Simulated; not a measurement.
Geometry optimisation: input, command and trajectory.

```yaml
crystal:
  lattice:
    - [4.9330941699, 0.0, 0.0]
    - [-2.4665470849, 4.2721848704, 0.0]
    - [0.0, 0.0, 3.9801100689]
  atoms:
    - { symbol: Cr, position: [0.5, 0.0, 0.0] }
    - { symbol: Cr, position: [0.5, 0.5, 0.0] }
    - { symbol: Cr, position: [0.0, 0.5, 0.0] }
    - { symbol: Ga, position: [0.0, 0.0, 0.0] }
    - { symbol: Ga, position: [0.3333333333, 0.6666666667, 0.5] }
    - { symbol: Ga, position: [0.6666666667, 0.3333333333, 0.5] }
basis:
  ecutwfc: 420
kpoints:
  mp_grid: { grid: [6, 6, 4] }
hamiltonian:
  xc: pbe
scf:
  occupations: { method: gaussian, width: 0.1 }
  lower_state_search: "off"
output:
  forces: true
  stress: true
  eigenvalues: true
relax:
  adjacent_minimum: "off"
  f_tol: 0.04
  max_steps: 70
  cell: { stress_tol: 0.4 }
```

```bash
dft run input.yaml --threads 1 --pin off --max-ram 2560MiB --backend cpu --events-out ev --progress --plain --runs-dir out
```

The calculation used DFT PBE, scalar-relativistic, plane waves, PAW.

Of 5 frames 5 are shown, positions in Å and forces in eV/Å; the SCF threshold varies from step to step. Steps run on the plane waves of an earlier cell, with a Pulay correction in the pressure. The basis is chosen afresh for the last frame, the zero of the energies, and at times for earlier ones too; energy and pressure step there, also at an unchanged geometry.

```xyz
6
Lattice="4.9331 0.0000 0.0000 -2.4665 4.2722 0.0000 0.0000 0.0000 3.9801" Properties=species:S:1:pos:R:3:forces:R:3 pbc="T T T" step=1 free_energy_over_end_meV_per_atom=113.58 pressure_GPa=18.89
Cr    2.4665    0.0000    0.0000    0.0000    0.0000    0.0000
Cr    1.2333    2.1361    0.0000    0.0000    0.0000    0.0000
Cr   -1.2333    2.1361    0.0000    0.0000    0.0000    0.0000
Ga    0.0000    0.0000    0.0000    0.0000    0.0000    0.0000
Ga    0.0000    2.8481    1.9901    0.0000    0.0000    0.0000
Ga    2.4665    1.4241    1.9901    0.0000    0.0000    0.0000
6
Lattice="5.0042 0.0000 0.0000 -2.5021 4.3337 0.0000 0.0000 0.0000 4.1738" Properties=species:S:1:pos:R:3:forces:R:3 pbc="T T T" step=2 free_energy_over_end_meV_per_atom=14.90 pressure_GPa=4.93
Cr    2.5021    0.0000    0.0000    0.0000    0.0000    0.0000
Cr    1.2510    2.1669    0.0000    0.0000    0.0000    0.0000
Cr   -1.2510    2.1669    0.0000    0.0000    0.0000    0.0000
Ga    0.0000    0.0000    0.0000    0.0000    0.0000    0.0000
Ga    0.0000    2.8892    2.0869    0.0000    0.0000    0.0000
Ga    2.5021    1.4446    2.0869    0.0000    0.0000    0.0000
6
Lattice="5.0167 0.0000 0.0000 -2.5084 4.3446 0.0000 0.0000 0.0000 4.2734" Properties=species:S:1:pos:R:3:forces:R:3 pbc="T T T" step=3 free_energy_over_end_meV_per_atom=2.26 pressure_GPa=0.82
Cr    2.5084    0.0000    0.0000    0.0000    0.0000    0.0000
Cr    1.2542    2.1723    0.0000    0.0000    0.0000    0.0000
Cr   -1.2542    2.1723    0.0000    0.0000    0.0000    0.0000
Ga    0.0000    0.0000    0.0000    0.0000    0.0000    0.0000
Ga    0.0000    2.8964    2.1367    0.0000    0.0000    0.0000
Ga    2.5084    1.4482    2.1367    0.0000    0.0000    0.0000
6
Lattice="5.0142 0.0000 0.0000 -2.5071 4.3424 0.0000 0.0000 0.0000 4.3056" Properties=species:S:1:pos:R:3:forces:R:3 pbc="T T T" step=4 free_energy_over_end_meV_per_atom=1.63 pressure_GPa=-0.01
Cr    2.5071    0.0000    0.0000    0.0000    0.0000    0.0000
Cr    1.2535    2.1712    0.0000    0.0000    0.0000    0.0000
Cr   -1.2535    2.1712    0.0000    0.0000    0.0000    0.0000
Ga    0.0000    0.0000    0.0000    0.0000    0.0000    0.0000
Ga    0.0000    2.8949    2.1528    0.0000    0.0000    0.0000
Ga    2.5071    1.4475    2.1528    0.0000    0.0000    0.0000
6
Lattice="5.0142 0.0000 0.0000 -2.5071 4.3424 0.0000 0.0000 0.0000 4.3056" Properties=species:S:1:pos:R:3:forces:R:3 pbc="T T T" step=5 free_energy_over_end_meV_per_atom=0.00 pressure_GPa=0.20
Cr    2.5071    0.0000    0.0000    0.0000    0.0000    0.0000
Cr    1.2535    2.1712    0.0000    0.0000    0.0000    0.0000
Cr   -1.2535    2.1712    0.0000    0.0000    0.0000    0.0000
Ga    0.0000    0.0000    0.0000    0.0000    0.0000    0.0000
Ga    0.0000    2.8949    2.1528    0.0000    0.0000    0.0000
Ga    2.5071    1.4475    2.1528    0.0000    0.0000    0.0000
```

The start puts this composition into another compound's structure type, which needn't suit it. At the end the space group is P6/mmm (tolerance 0.05 Å).

Time: 28 s on 1 thread of Arm Neoverse V2 (shared host), peak memory 0.4 GiB.

The k mesh is coarse. Spin polarisation was left out, and a magnetic state may lie lower.